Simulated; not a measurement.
Input:

Input:
```yaml
crystal:
  lattice:
    - [10.3075277353, 0.0, 0.0]
    - [0.0, 10.3075277353, 0.0]
    - [0.0, 0.0, 5.2284626962]
  atoms:
    - { symbol: Nb, position: [0.9157710746, 0.4063112529, 0.4768063539] }
    - { symbol: Nb, position: [0.0936887471, 0.4157710746, 0.9768063539] }
    - { symbol: Nb, position: [0.0842289254, 0.5936887471, 0.4768063539] }
    - { symbol: Nb, position: [0.9063112529, 0.5842289254, 0.9768063539] }
    - { symbol: Nb, position: [0.5842289254, 0.0936887471, 0.0231936461] }
    - { symbol: Nb, position: [0.4063112529, 0.0842289254, 0.5231936461] }
    - { symbol: Nb, position: [0.4157710746, 0.9063112529, 0.0231936461] }
    - { symbol: Nb, position: [0.5936887471, 0.9157710746, 0.5231936461] }
    - { symbol: Nb, position: [0.8510504157, 0.0116423185, 0.2695838416] }
    - { symbol: Nb, position: [0.4883576815, 0.3510504157, 0.7695838416] }
    - { symbol: Nb, position: [0.1489495843, 0.9883576815, 0.2695838416] }
    - { symbol: Nb, position: [0.5116423185, 0.6489495843, 0.7695838416] }
    - { symbol: Nb, position: [0.6489495843, 0.4883576815, 0.2304161584] }
    - { symbol: Nb, position: [0.0116423185, 0.1489495843, 0.7304161584] }
    - { symbol: Nb, position: [0.3510504157, 0.5116423185, 0.2304161584] }
    - { symbol: Nb, position: [0.9883576815, 0.8510504157, 0.7304161584] }
    - { symbol: Nb, position: [0.8059156686, 0.2861548397, 0.9895644952] }
    - { symbol: Nb, position: [0.2138451603, 0.3059156686, 0.4895644952] }
    - { symbol: Nb, position: [0.1940843314, 0.7138451603, 0.9895644952] }
    - { symbol: Nb, position: [0.7861548397, 0.6940843314, 0.4895644952] }
    - { symbol: Nb, position: [0.6940843314, 0.2138451603, 0.5104355048] }
    - { symbol: Nb, position: [0.2861548397, 0.1940843314, 0.0104355048] }
    - { symbol: Nb, position: [0.3059156686, 0.7861548397, 0.5104355048] }
    - { symbol: Nb, position: [0.7138451603, 0.8059156686, 0.0104355048] }
    - { symbol: As, position: [0.7936256276, 0.0214495659, 0.770919823] }
    - { symbol: As, position: [0.4785504341, 0.2936256276, 0.270919823] }
    - { symbol: As, position: [0.2063743724, 0.9785504341, 0.770919823] }
    - { symbol: As, position: [0.5214495659, 0.7063743724, 0.270919823] }
    - { symbol: As, position: [0.7063743724, 0.4785504341, 0.729080177] }
    - { symbol: As, position: [0.0214495659, 0.2063743724, 0.229080177] }
    - { symbol: As, position: [0.2936256276, 0.5214495659, 0.729080177] }
    - { symbol: As, position: [0.9785504341, 0.7936256276, 0.229080177] }
kpoints:
  mp_grid: { grid: [4, 4, 8] }
  band_path:
    path:
      - [[0.0, 0.0, 0.0], [0.0, 0.5, 0.0], [0.5, 0.5, 0.0], [0.0, 0.0, 0.0], [0.0, 0.0, 0.5], [0.0, 0.5, 0.5], [0.5, 0.5, 0.5], [0.0, 0.0, 0.5]]  # Γ-X-M-Γ-Z-R-A-Z
      - [[0.0, 0.5, 0.0], [0.0, 0.5, 0.5]]  # X-R
      - [[0.5, 0.5, 0.0], [0.5, 0.5, 0.5]]  # M-A
    npoints: 7
hamiltonian:
  xc: r2scan
  pseudopotentials: { kind: paw }
scf:
  n_extra_bands: 40
  convergence: { dr2_threshold: 0.0000000001 }
  occupations: { method: gaussian, width: 0.05 }
checkpoint: { write: metal.run }
output:
  forces: true
  stress: true
  eigenvalues: true
  cutoff_correction: 700 eV
  dos:
    e_range: [-15.0, 12.0]
    de: 0.05
    nscf_kmesh: { grid: [6, 6, 12] }
    projected: { site_lists: { cell: [As, Nb] } }
```

Output (shortened):

```
Pseudopotential: Nb, paw, valence charge 13
Pseudopotential: As, paw, valence charge 15
Functional definition: r2SCAN
Crystal: 32 atoms, lattice volume = 555.499 Å³
Basis set: ecut = 500 eV, 14119 PW (Γ), exchange–correlation on 320×320×160 points (64 copies of the dense FFT grid, shifted against one another)
Bands: 256, of which v1, the nominal top of the filled ones, is band 216 counted from 1 (215 counted from 0)
Symmetry: 8 space group operations
Space group: P42/n (ITA 86), of the structure as read, at distance tolerance 8.2e-5 Å
k-points: 30 of 128
SCF iter   1: F=—  HF=-148460.077640 eV  |F-HF|=—  |Δ(HF+E_count)|=         —  Δρ=1.10e-2  dr2=9.98e-1  dr2_τ=4.09e-1  ethr=1.77e-3  ⟨swp⟩=5.7  Hψ=24222  notcnv=0  defer=278
preconditioner: auto → Kerker (q_TF=auto, 2.616 Å⁻¹)
SCF iter   2: F=—  HF=-148460.064225 eV  |F-HF|=—  |Δ(HF+E_count)|=   1.34e-2  Δρ=5.82e-3  dr2=1.82e-1  dr2_τ=1.54e-2  ethr=2.31e-4  ⟨swp⟩=2.1  Hψ=11628  notcnv=0  defer=923
SCF iter   3: F=—  HF=-148460.049825 eV  |F-HF|=—  |Δ(HF+E_count)|=   1.44e-2  Δρ=2.05e-3  dr2=3.93e-2  dr2_τ=3.02e-3  ethr=4.21e-5  ⟨swp⟩=3.0  Hψ=13032  notcnv=0  defer=923
SCF iter   4: F=—  HF=-148460.049500 eV  |F-HF|=—  |Δ(HF+E_count)|=   3.25e-4  Δρ=6.25e-4  dr2=3.91e-3  dr2_τ=1.05e-4  ethr=9.10e-6  ⟨swp⟩=2.0  Hψ=8769  notcnv=0  defer=923
SCF iter   5: F=—  HF=-148460.049625 eV  |F-HF|=—  |Δ(HF+E_count)|=   1.25e-4  Δρ=1.23e-4  dr2=1.46e-4  dr2_τ=1.11e-5  ethr=9.04e-7  ⟨swp⟩=2.0  Hψ=9144  notcnv=0  defer=923
SCF iter   6: F=—  HF=-148460.049653 eV  |F-HF|=—  |Δ(HF+E_count)|=   2.80e-5  Δρ=5.72e-5  dr2=5.77e-5  dr2_τ=4.44e-6  ethr=3.38e-8  ⟨swp⟩=2.0  Hψ=12528  notcnv=0  defer=923
SCF iter   7: F=—  HF=-148460.049641 eV  |F-HF|=—  |Δ(HF+E_count)|=   1.21e-5  Δρ=2.37e-5  dr2=3.79e-6  dr2_τ=2.96e-7  ethr=1.33e-8  ⟨swp⟩=2.0  Hψ=12525  notcnv=0  defer=923
SCF iter   8: F=—  HF=-148460.048144 eV  |F-HF|=—  |Δ(HF+E_count)|=   1.50e-3  Δρ=8.27e-6  dr2=6.92e-7  dr2_τ=7.72e-8  ethr=8.78e-10  ⟨swp⟩=2.0  Hψ=9409  notcnv=0  defer=923
SCF iter  12: F=-148460.048144 eV  HF=-148460.048144 eV  |F-HF|=8.73e-11  |Δ(HF+E_count)|=  2.04e-10  Δρ=7.67e-8  dr2=6.82e-11  dr2_τ=4.20e-12  ethr=1.00e-12  ⟨swp⟩=10.8  Hψ=30482  notcnv=0
SCF 1 converged in 12 iterations: F = -148460.048144 eV  dr2 = 6.82e-11
NSCF: frozen V_eff on 66 k-points
NSCF: frozen V_eff on 77 k-points
SCF converged after 12 iterations
Free energy (F): -148460.048144 eV
Harris-Foulkes:  -148460.048144 eV  (|F-HF|=8.73e-11)
Internal energy: -148460.026756 eV  (E = F + TS)
E sigma→0 (E₀):  -148460.037450 eV
Entropy (-TS):   -0.021388 eV (-0.668 meV/atom)
Estimated correction to a cutoff of 700 eV: -0.082736 eV
Fermi energy:    17.836315 eV
--- Per-component energies (eV) ---
  E_band       = -3192.566564
  E_kinetic    = 10287.331427
  E_local      = -28263.523557  (includes V_loc(G=0)·N_el)
  E_nonlocal   = -2494.324980
  E_hartree    = 12053.261821
  E_xc         = -4678.039947
  E_vxc        = -6369.935908  (∫ρ·V_xc dr)
  E_paw        = -88956.159421  (= ΣΔE_a)
  E_vpaw       = -849.086510  (= ΣTr[D̂ρ^β])
  E_aug_tail   = 0.000056  (compensation charges beyond the density's cutoff)
  E_vtau       = 390.449203  (kinetic-family band-sum trace: ∫τ·v_τ [+ j·A + Jᵃ·Aᵃ] dr)
  E_ewald      = -46392.294556
  E_core_change = -16.277599  (= ΣΔE_core)
  E_smearing   = -0.021388  (= −TS)
  E_closure    = 0.000000  (closes the sum)
  Σ components = -148460.048144   (vs F -148460.048144, Δ=0.00e0)
  [band-id]    e_kinetic+e_local+e_nonlocal+2·e_hartree+e_vxc+e_vpaw+e_augmentation_tail+e_vtau = -3192.566627   (vs E_band -3192.566564, Δ=-6.31e-5)
--- Forces (eV/Å), atoms counted from 1 ---
  atom   1  Nb     0.00061441     0.00021530     0.00053962
  atom   2  Nb    -0.00021530     0.00061441     0.00053962
  atom   3  Nb    -0.00061441    -0.00021530     0.00053962
  atom   4  Nb     0.00021530    -0.00061441     0.00053962
  atom   5  Nb    -0.00061441    -0.00021530    -0.00053962
  atom   6  Nb     0.00021530    -0.00061441    -0.00053962
  atom   7  Nb     0.00061441     0.00021530    -0.00053962
  atom   8  Nb    -0.00021530     0.00061441    -0.00053962
  atom   9  Nb     0.00090582     0.00004896    -0.00012267
  atom  10  Nb    -0.00004896     0.00090582    -0.00012267
  atom  11  Nb    -0.00090582    -0.00004896    -0.00012267
  atom  12  Nb     0.00004896    -0.00090582    -0.00012267
  atom  13  Nb    -0.00090582    -0.00004896     0.00012267
  atom  14  Nb     0.00004896    -0.00090582     0.00012267
  atom  15  Nb     0.00090582     0.00004896     0.00012267
  atom  16  Nb    -0.00004896     0.00090582     0.00012267
  atom  17  Nb    -0.00059483     0.00047792    -0.00150633
  atom  18  Nb    -0.00047792    -0.00059483    -0.00150633
  atom  19  Nb     0.00059483    -0.00047792    -0.00150633
  atom  20  Nb     0.00047792     0.00059483    -0.00150633
  atom  21  Nb     0.00059483    -0.00047792     0.00150633
  atom  22  Nb     0.00047792     0.00059483     0.00150633
  atom  23  Nb    -0.00059483     0.00047792     0.00150633
  atom  24  Nb    -0.00047792    -0.00059483     0.00150633
  atom  25  As     0.00106775     0.00052054    -0.00077582
  atom  26  As    -0.00052054     0.00106775    -0.00077582
  atom  27  As    -0.00106775    -0.00052054    -0.00077582
  atom  28  As     0.00052054    -0.00106775    -0.00077582
  atom  29  As    -0.00106775    -0.00052054     0.00077582
  atom  30  As     0.00052054    -0.00106775     0.00077582
  atom  31  As     0.00106775     0.00052054     0.00077582
  atom  32  As    -0.00052054     0.00106775     0.00077582
  max |Σ_I F_I| component: 5.53e-18 eV/Å
--- Stress (GPa, compression-positive) ---
       -0.004157       0.000000       0.000000
        0.000000      -0.004157       0.000000
        0.000000       0.000000       0.002329
  P = ⅓ Tr σ = -0.0020 GPa (-0.020 kbar)
--- Band table (eV; the first three rows and the last of 30) ---
  k-point 0: bands = ["-39.0340", "-39.0125", "-38.9853", "-38.9823", "-38.9823", "-38.9767", "-38.9730", "-38.9730", "-38.8451", "-38.8426", "-38.8329", "-38.8329", "-38.7700", "-38.7553", "-38.7517", "-38.7517", "-38.7343", "-38.7340", "-38.6945", …
  k-point 1: bands = ["-39.0318", "-39.0118", "-38.9861", "-38.9823", "-38.9823", "-38.9784", "-38.9726", "-38.9726", "-38.8417", "-38.8396", "-38.8305", "-38.8305", "-38.7688", "-38.7580", "-38.7542", "-38.7542", "-38.7381", "-38.7312", "-38.6966", …
  k-point 2: bands = ["-39.0257", "-39.0097", "-38.9883", "-38.9831", "-38.9821", "-38.9821", "-38.9714", "-38.9714", "-38.8321", "-38.8312", "-38.8238", "-38.8238", "-38.7681", "-38.7658", "-38.7611", "-38.7611", "-38.7415", "-38.7274", "-38.7029", …
  k-point 29: bands = ["-39.0128", "-39.0046", "-38.9982", "-38.9872", "-38.9772", "-38.9772", "-38.9762", "-38.9762", "-38.8137", "-38.8101", "-38.8101", "-38.8051", "-38.7841", "-38.7827", "-38.7827", "-38.7707", "-38.7233", "-38.7233", "-38.7175", …
```

Cost: very roughly 19 core-minutes on shared cores.

Space group P4_2/n. The workflow started from a Materials Project entry (that database holds measured and hypothetical structures alike); the Crystallography Open Database files this formula in space group No. 86, but the cells were not matched. Its standing as an ambient phase is unchecked. The cell was relaxed with r²SCAN under the symmetry of its start; its stability against distortions is not shown here. The run is not spin-polarised. Spin–orbit coupling is left out wherever it is not named.

Potentials: the later of the program's two PAW sets.

The program is a plane-wave DFT code.
